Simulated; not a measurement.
Input for the program (plane-wave DFT, PAW):

```yaml
crystal:
  lattice:
    - [6.078690251, 0.0, 0.0]
    - [-3.0393451255, 5.2643001791, 0.0]
    - [0.0, 0.0, 4.0502895947]
  atoms:
    - { symbol: Tl, position: [0.5, 0.0, 0.0] }
    - { symbol: Tl, position: [0.5, 0.5, 0.0] }
    - { symbol: Tl, position: [0.0, 0.5, 0.0] }
    - { symbol: Pt, position: [0.0, 0.0, 0.0] }
    - { symbol: Pt, position: [0.3333333333, 0.6666666667, 0.5] }
    - { symbol: Pt, position: [0.6666666667, 0.3333333333, 0.5] }
basis:
  ecutwfc: 420
kpoints:
  mp_grid: { grid: [6, 6, 10] }
hamiltonian:
  xc: pbesol
scf:
  occupations: { method: gaussian, width: 0.1 }
output:
  forces: true
  stress: true
  eigenvalues: true
relax:
  adjacent_minimum: "off"
  f_tol: 0.01
  max_steps: 30
  cell: { stress_tol: 0.1, fix: [volume] }
```

Command:
```bash
dft run input.yaml --threads 1 --pin off --max-ram 2560MiB --backend cpu --events-out ev --progress --plain --runs-dir out
```

Theory: DFT PBEsol, scalar-relativistic, plane waves, PAW.

From the run's log, abridged:

```
Pseudopotentials: kind: paw
Pseudopotential: Tl, paw, valence charge 13, recommended cutoff 420 eV (normal)
Pseudopotential: Pt, paw, valence charge 18, recommended cutoff 420 eV (normal)
Functional definition: PBEsol
Crystal: 6 atoms, lattice volume = 129.609 Å³
Basis set: ecut = 420 eV, 2515 PW (Γ), exchange–correlation on 90×90×60 points (8 copies of the dense FFT grid, shifted against one another)
Bands: 56, of which v1, the nominal top of the filled ones, is band 47 counted from 1 (46 counted from 0)
Symmetry: 24 space group operations
Space group: P6/mmm (ITA 191), of the structure as read, at distance tolerance 5.1e-5 Å
k-points: 42 of 360
Initial density: superposition of atomic densities (neutral atoms: chi_scale 0, normalization atom), corrected by the library's trained network
Initial wavefunctions: pseudopotential atomic-orbital guess
Functional: x = pbesol(κ = 0.804, μ = 0.12345679), c = pbesol(β = 0.046)
SCF iter   1: F=—  HF=-71034.829754 eV  |F-HF|=—  |Δ(HF+E_count)|=         —  Δρ=6.81e-3  dr2=6.79e-2  ethr=1.77e-3  ⟨swp⟩=6.3  Hψ=8529  notcnv=0  defer=15
SCF iter   2: F=—  HF=-71034.822873 eV  |F-HF|=—  |Δ(HF+E_count)|=   6.88e-3  Δρ=4.47e-3  dr2=2.57e-2  ethr=7.31e-5  ⟨swp⟩=2.0  Hψ=4388  notcnv=0  defer=69
SCF iter   3: F=—  HF=-71034.814917 eV  |F-HF|=—  |Δ(HF+E_count)|=   7.96e-3  Δρ=6.97e-4  dr2=6.69e-4  ethr=2.76e-5  ⟨swp⟩=2.0  Hψ=3911  notcnv=0  defer=69
SCF iter   4: F=—  HF=-71034.814756 eV  |F-HF|=—  |Δ(HF+E_count)|=   1.61e-4  Δρ=1.56e-4  dr2=4.31e-5  ethr=7.20e-7  ⟨swp⟩=2.8  Hψ=4098  notcnv=0  defer=69
SCF iter   5: F=—  HF=-71034.814747 eV  |F-HF|=—  |Δ(HF+E_count)|=   9.16e-6  Δρ=4.86e-5  dr2=2.89e-6  ethr=4.63e-8  ⟨swp⟩=2.0  Hψ=2564  notcnv=0  defer=69
SCF iter   6: F=—  HF=-71034.814747 eV  |F-HF|=—  |Δ(HF+E_count)|=   4.95e-7  Δρ=1.53e-5  dr2=2.96e-7  ethr=3.11e-9  ⟨swp⟩=2.0  Hψ=2609  notcnv=0  defer=69
SCF iter   7: F=-71034.814748 eV  HF=-71034.814748 eV  |F-HF|=4.90e-8  |Δ(HF+E_count)|=   1.71e-7  Δρ=5.39e-6  dr2=7.25e-8  ethr=1.08e-10  ⟨swp⟩=9.0  Hψ=9081  notcnv=0
SCF 1 converged in 7 iterations: F = -71034.814748 eV  dr2 = 7.25e-8
relax step   1: F+E_penalty+E_count = -71034.81474750 eV  Δ(F+E_penalty+E_count) = +0.000e0 eV  max|allowed force component| = 1.927e-17 eV/Å  Δτ_max = 0.0000 Å  P = +6.186 GPa  Ω = 129.609 Å³  fix = [volume]  reactions: volume +6.186 GPa (7 SCF iters, dr2 threshold 1.00e-7 eV, accepted)
Basis set: ecut = 420 eV, 2503 PW (Γ), exchange–correlation on 90×90×60 points (8 copies of the dense FFT grid, shifted against one another)
Initial density: handed on by an earlier stage of this run
Initial wavefunctions: those handed on with the density
SCF iter   1: F=—  HF=-71034.823522 eV  |F-HF|=—  |Δ(HF+E_count)|=         —  Δρ=1.76e-3  dr2=4.36e-3  ethr=4.48e-6  ⟨swp⟩=2.0  Hψ=11680  notcnv=0
SCF iter   2: F=—  HF=-71034.823063 eV  |F-HF|=—  |Δ(HF+E_count)|=   4.59e-4  Δρ=8.35e-4  dr2=9.84e-4  ethr=4.48e-6  ⟨swp⟩=2.1  Hψ=3810  notcnv=0
SCF iter   3: F=—  HF=-71034.822903 eV  |F-HF|=—  |Δ(HF+E_count)|=   1.60e-4  Δρ=4.63e-4  dr2=2.57e-4  ethr=1.06e-6  ⟨swp⟩=2.0  Hψ=4226  notcnv=0
SCF iter   4: F=—  HF=-71034.822849 eV  |F-HF|=—  |Δ(HF+E_count)|=   5.39e-5  Δρ=1.00e-4  dr2=7.63e-6  ethr=2.77e-7  ⟨swp⟩=2.0  Hψ=3837  notcnv=0
SCF iter   5: F=-71034.822847 eV  HF=-71034.822847 eV  |F-HF|=1.22e-8  |Δ(HF+E_count)|=   1.63e-6  Δρ=1.89e-5  dr2=2.55e-7  ethr=6.45e-10  ⟨swp⟩=4.1  Hψ=10050  notcnv=0
SCF 2 converged in 5 iterations: F = -71034.822847 eV  dr2 = 2.55e-7
relax step   2: F+E_penalty+E_count = -71034.82284718 eV  Δ(F+E_penalty+E_count) = -8.100e-3 eV  max|allowed force component| = 4.722e-17 eV/Å  Δτ_max = 0.0000 Å  P = +5.681 GPa  Ω = 129.609 Å³  energy of the carried Pulay correction = -7.745e-5 eV  fix = [volume]  reactions: volume +5.681 GPa (5 SCF iters, dr2 threshold 6.00e-7 eV, accepted)
SCF iter   1: F=—  HF=-71034.823846 eV  |F-HF|=—  |Δ(HF+E_count)|=         —  Δρ=7.92e-4  dr2=8.82e-4  ethr=8.67e-7  ⟨swp⟩=2.5  Hψ=11655  notcnv=0
SCF iter   2: F=—  HF=-71034.823750 eV  |F-HF|=—  |Δ(HF+E_count)|=   9.60e-5  Δρ=3.62e-4  dr2=1.85e-4  ethr=8.67e-7  ⟨swp⟩=2.0  Hψ=3810  notcnv=0
SCF iter   3: F=—  HF=-71034.823714 eV  |F-HF|=—  |Δ(HF+E_count)|=   3.58e-5  Δρ=1.94e-4  dr2=4.39e-5  ethr=1.99e-7  ⟨swp⟩=2.0  Hψ=4226  notcnv=0
SCF iter   4: F=—  HF=-71034.823705 eV  |F-HF|=—  |Δ(HF+E_count)|=   8.90e-6  Δρ=4.21e-5  dr2=1.30e-6  ethr=4.72e-8  ⟨swp⟩=2.0  Hψ=3841  notcnv=0
SCF iter   5: F=-71034.823705 eV  HF=-71034.823705 eV  |F-HF|=8.59e-10  |Δ(HF+E_count)|=   2.85e-7  Δρ=8.56e-6  dr2=5.55e-8  ethr=2.22e-10  ⟨swp⟩=5.7  Hψ=8658  notcnv=0
SCF 3 converged in 5 iterations: F = -71034.823705 eV  dr2 = 5.55e-8
relax step   3: F+E_penalty+E_count = -71034.82370521 eV  Δ(F+E_penalty+E_count) = -8.580e-4 eV  max|allowed force component| = 2.853e-17 eV/Å  Δτ_max = 0.0000 Å  P = +5.461 GPa  Ω = 129.609 Å³  energy of the carried Pulay correction = -1.130e-4 eV  fix = [volume]  reactions: volume +5.461 GPa (5 SCF iters, dr2 threshold 2.06e-7 eV, accepted)
Initial wavefunctions: pseudopotential atomic-orbital guess (no wavefunctions were taken with the density)
SCF iter   1: F=—  HF=-71034.823837 eV  |F-HF|=—  |Δ(HF+E_count)|=         —  Δρ=4.81e-5  dr2=3.78e-7  ethr=9.82e-8  ⟨swp⟩=3.9  Hψ=15195  notcnv=0
SCF iter   2: F=—  HF=-71034.823848 eV  |F-HF|=—  |Δ(HF+E_count)|=   1.05e-5  Δρ=1.07e-5  dr2=1.26e-7  ethr=4.06e-10  ⟨swp⟩=2.0  Hψ=4310  notcnv=0
SCF iter   3: F=—  HF=-71034.823848 eV  |F-HF|=—  |Δ(HF+E_count)|=   3.29e-8  Δρ=3.91e-6  dr2=1.65e-8  ethr=1.36e-10  ⟨swp⟩=2.0  Hψ=3927  notcnv=0
SCF iter   4: F=—  HF=-71034.823848 eV  |F-HF|=—  |Δ(HF+E_count)|=  6.26e-10  Δρ=7.78e-7  dr2=7.59e-10  ethr=1.77e-11  ⟨swp⟩=2.0  Hψ=3932  notcnv=0
SCF iter   5: F=-71034.823848 eV  HF=-71034.823848 eV  |F-HF|=4.37e-11  |Δ(HF+E_count)|=  1.60e-10  Δρ=2.21e-7  dr2=9.86e-11  ethr=1.00e-12  ⟨swp⟩=5.4  Hψ=8080  notcnv=0
SCF 4 converged in 5 iterations: F = -71034.823848 eV  dr2 = 9.86e-11
SCF converged after 5 iterations
Free energy (F): -71034.823848 eV
Harris-Foulkes:  -71034.823848 eV  (|F-HF|=4.37e-11)
Internal energy: -71034.809580 eV  (E = F + TS)
E sigma→0 (E₀):  -71034.816714 eV
Entropy (-TS):   -0.014267 eV (-2.378 meV/atom)
Fermi energy:    14.269942 eV
--- Per-component energies (eV) ---
  E_band       = -664.724679
  E_kinetic    = 2939.526329
  E_local      = -9058.293971  (includes V_loc(G=0)·N_el)
  E_nonlocal   = 1573.466911
  E_hartree    = 3466.447983
  E_xc         = -1464.073958
  E_vxc        = -1330.806348  (∫ρ·V_xc dr)
  E_paw        = -58019.267781  (= ΣΔE_a)
  E_vpaw       = -1721.513915  (= ΣTr[D̂ρ^β])
  E_aug_tail   = 0.000653  (compensation charges beyond the density's cutoff)
  E_ewald      = -10473.591486
  E_core_change = 0.975739  (= ΣΔE_core)
  E_smearing   = -0.014267  (= −TS)
--- Forces (eV/Å), atoms counted from 1 ---
  atom   1  Tl     0.00000000     0.00000000     0.00000000
  atom   2  Tl     0.00000000     0.00000000     0.00000000
  atom   3  Tl     0.00000000     0.00000000     0.00000000
  atom   4  Pt     0.00000000     0.00000000     0.00000000
  atom   5  Pt     0.00000000     0.00000000     0.00000000
  atom   6  Pt     0.00000000     0.00000000     0.00000000
--- Stress (GPa, compression-positive) ---
        5.458465       0.000000       0.000000
        0.000000       5.458465       0.000000
        0.000000       0.000000       5.457296
  P = ⅓ Tr σ = 5.4581 GPa (54.581 kbar)
--- Band table (eV; the first three rows and the last of 42) ---
  k-point 0: bands = ["-83.6024", "-83.6020", "-82.5288", "-38.0931", "-38.0924", "-37.7424", "-37.7424", "-37.7299", "-37.7299", "-36.8825", "-36.8825", "-36.5121", "1.0355", "1.8650", "1.8650", "2.0194", "2.2423", "2.2690", "2.2690", "2.7159", "2.7159", "2.8656", "2.8656", "2.9924", "2.9924", "3.0232", "3.5021", "3.7574", "7.9294", "8.9271", "8.9271", "10.5159", "10.5159", "11.0569", "11.0569", "11.2037", "12.3188", "12.3188", "12.3323", "12.3323", "12.9665", "13.2130", "13.2130", "13.5145", "13.9326", "13.9326", "13.9450", "13.9450", "14.4609", "14.5146", "19.3041", "21.8726", "22.2374", "22.2857", "22.2857", "22.6441"]
  k-point 1: bands = ["-83.6024", "-83.6020", "-82.5288", "-38.0930", "-38.0929", "-37.7423", "-37.7423", "-37.7300", "-37.7300", "-36.8825", "-36.8825", "-36.5123", "1.0667", "1.8655", "1.8655", "1.9688", "2.2596", "2.2877", "2.2877", "2.7150", "2.7150", "2.8584", "2.8584", "2.9989", "2.9989", "3.0203", "3.5022", "3.8406", "8.1204", "8.8421", "8.8421", "10.6456", "10.6456", "11.0713", "11.0713", "11.1498", "12.1217", "12.1217", "12.3494", "12.3494", "12.9271", "13.1902", "13.1902", "13.4994", "13.6186", "13.9624", "13.9624", "14.1405", "14.1405", "14.7894", "20.1720", "20.5547", "21.0110", "21.0110", "22.3047", "22.3047"]
  k-point 2: bands = ["-83.6024", "-83.6020", "-82.5288", "-38.0940", "-38.0928", "-37.7419", "-37.7419", "-37.7302", "-37.7302", "-36.8824", "-36.8824", "-36.5126", "1.1474", "1.8441", "1.8656", "1.8656", "2.3015", "2.3365", "2.3365", "2.7127", "2.7127", "2.8412", "2.8412", "3.0130", "3.0175", "3.0175", "3.5024", "4.0958", "8.6593", "8.6700", "8.6700", "10.9047", "10.9047", "10.9129", "11.0185", "11.0185", "11.8402", "11.8402", "12.0663", "12.4295", "12.4295", "13.1604", "13.1604", "13.3194", "13.4285", "14.0734", "14.0734", "14.4731", "14.4731", "14.9340", "18.8299", "19.4229", "19.4229", "20.9761", "21.9693", "21.9693"]
  k-point 41: bands = ["-83.6022", "-83.6022", "-82.5288", "-38.0946", "-38.0946", "-37.7420", "-37.7359", "-37.7359", "-37.7297", "-36.8825", "-36.8825", "-36.5133", "2.0370", "2.0370", "2.0786", "2.0939", "2.0939", "2.5650", "2.5650", "2.6106", "2.6558", "2.6983", "2.7987", "2.7987", "2.8111", "2.8111", "2.9952", "6.3699", "6.3699", "7.1847", "9.9960", "9.9960", "10.9328", "10.9328", "11.0126", "11.2505", "11.6880", "11.6880", "12.2252", "12.2252", "12.2984", "12.5403", "12.5403", "12.6315", "13.5690", "13.5690", "13.9181", "14.1140", "15.7372", "17.5899", "17.5899", "19.4671", "20.1528", "20.1528", "21.2118", "21.2118"]
--- Relaxed structure (3 steps of the walk, 3 accepted, 1 SCFs on fresh bases) ---
  F+E_penalty+E_count = -71034.82384770 eV   max|allowed force component| = 3.200e-17 eV/Å   (the final SCF, on the basis selected at the relaxed cell)
  cell:  # Å, volume = 129.6095 Å³
    - [6.02903041, 0.0, 0.0]
    - [-3.01451520, 5.22129350, 0.0]
    - [0.0, 0.0, 4.11728712]
  atoms:
    - { symbol: Tl, position: [0.5, 0.0, 0.0] }
    - { symbol: Tl, position: [0.5, 0.5, 0.0] }
    - { symbol: Tl, position: [0.0, 0.5, 0.0] }
    - { symbol: Pt, position: [0.0, 0.0, 0.0] }
    - { symbol: Pt, position: [0.33333333, 0.66666666, 0.5] }
    - { symbol: Pt, position: [0.66666666, 0.33333333, 0.5] }
```

The relaxation met its thresholds.

The run took 72 s on 1 thread of Arm Neoverse V1, with other jobs on the host, peak memory 0.52 GiB.

Spin–orbit coupling is left out, which can shift energies with elements as heavy as these.